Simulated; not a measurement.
A geometry of Mg away from equilibrium: the start of the relaxation of a generated cell, Mg built in the AFLOW prototype A_hP6_194_h (as in C). Computed with r2SCAN (plane waves to 500 eV, PAW, scalar-relativistic). Γ-centred k-mesh 6×6×9 on the run's cell (coarser than for final values), Fermi–Dirac smearing 0.05 eV.

```xyz
6
Lattice="6.5675 0.0000 0.0000 -3.2837 5.6876 0.0000 0.0000 0.0000 3.7362" Properties=species:S:1:pos:R:3 pbc="T T T"
Mg     0.0000     5.0960     0.9340
Mg     2.1542     2.5480     2.8021
Mg    -1.1295     3.1396     0.9340
Mg     3.2837     0.5916     2.8021
Mg     1.1295     3.1396     0.9340
Mg     4.4132     2.5480     2.8021
```

Task: Predict the force on each atom, in eV/Å.

Result: 
```tsv
atom	Fx	Fy	Fz
Mg1	0.00	1.83	0.00
Mg2	-1.59	0.92	0.00
Mg3	-1.59	-0.92	0.00
Mg4	0.00	-1.83	0.00
Mg5	1.59	-0.92	0.00
Mg6	1.59	0.92	0.00
```

Task: What is the pressure?

Result: +34.4 GPa, compression positive.

Task: How much energy per atom can still be gained by relaxing?

Result: 2.24 eV/atom; the path ends in P6/mmm (No. 191).

No spin polarisation in the result.

The run could not lower the symmetry of its start; a shaken copy of this end point relaxes with r2SCAN to P6₃/mmc (No. 194), 0.54 eV/atom lower.

The end of the path is a generated cell of Mg: the first start was made by placing the elements on the sites of a structure type, and the end was not matched to a known phase here, so it may be hypothetical. Known forms of Mg include space group No. 194.
